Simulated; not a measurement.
CaF₂ (fluorite, Fm-3m) at seven volumes, PBEsol (plane waves, PAW), scaled uniformly. One row is withheld.

```json
[
 {"V (Å³/atom)": "12.079", "P (GPa)": "10.08", "gap on the k-mesh (eV)": "7.84"},
 {"V (Å³/atom)": "12.478", "P (GPa)": "6.14", "gap on the k-mesh (eV)": "7.64"},
 {"V (Å³/atom)": "12.876", "P (GPa)": "2.81", "gap on the k-mesh (eV)": "7.45"},
 {"V (Å³/atom)": "13.274", "P (GPa)": "-0.01", "gap on the k-mesh (eV)": "7.27"},
 {"V (Å³/atom)": "13.672", "P (GPa)": "-2.40", "gap on the k-mesh (eV)": "7.09"},
 {"V (Å³/atom)": "14.070", "P (GPa)": "?", "gap on the k-mesh (eV)": "?"},
 {"V (Å³/atom)": "14.469", "P (GPa)": "-6.13", "gap on the k-mesh (eV)": "6.78"}
]
```

Fit the shown pressures and predict the withheld one.

P = (3/2)B₀(x^(7/2) − x^(5/2))[1 + (3/4)(B′ − 4)(x − 1)] with x = (V₀/V)^(2/3). Least squares on the six rows gives V₀ = 13.273 Å³/atom, B₀ = 86.4 GPa, B′ = 4.53. At V = 14.070, x = 0.9619 and P = -4.42 GPa. The run itself gave -4.42 GPa.

Do the same for the gap.

A parabola in y = ln(V/V₀) gives E_g = 7.27 + (-5.9)y + (2)y² eV; at y = 0.0583 that is 6.93 eV. The run gave 6.93 eV.

The PBEsol relaxation kept the symmetry of its start.

Potentials: the later of the program's two PAW sets.
